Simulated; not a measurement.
MgSnAs₂ (chalcopyrite, I-42d) at seven volumes, PBEsol in a plane-wave PAW code, shape and atoms relaxed at each. One row is withheld.

```
V (Å³/atom)  P (GPa)  gap on the k-mesh (eV)
-----------  -------  ----------------------
25.043          5.90                    0.89
25.869          3.61                    0.74
26.694             ?                       ?
27.520          0.00                    0.48
28.345         -1.41                    0.36
29.171         -2.61                    0.24
29.997         -3.63                    0.14
```

Fit the shown pressures and predict the withheld one.

P = (3/2)B₀(x^(7/2) − x^(5/2))[1 + (3/4)(B′ − 4)(x − 1)] with x = (V₀/V)^(2/3). Least squares on the six rows gives V₀ = 27.520 Å³/atom, B₀ = 50.9 GPa, B′ = 4.38. At V = 26.694, x = 1.0205 and P = 1.66 GPa. The run itself gave 1.66 GPa.

Do the same for the gap.

A parabola in y = ln(V/V₀) gives E_g = 0.48 + (-4.1)y + (2)y² eV; at y = -0.0305 that is 0.61 eV. The run gave 0.61 eV.

The first step of the workflow began from a Materials Project structure, measured or hypothetical; the Crystallography Open Database copy checked does not list it. Whether it is the stable phase at ambient conditions was not checked. The PBEsol relaxation kept the symmetry of its start; its stability against distortions is not shown here. Scalar-relativistic: spin–orbit coupling is off unless named, which matters more the heavier the elements.

Potentials: the later of the program's two PAW sets.
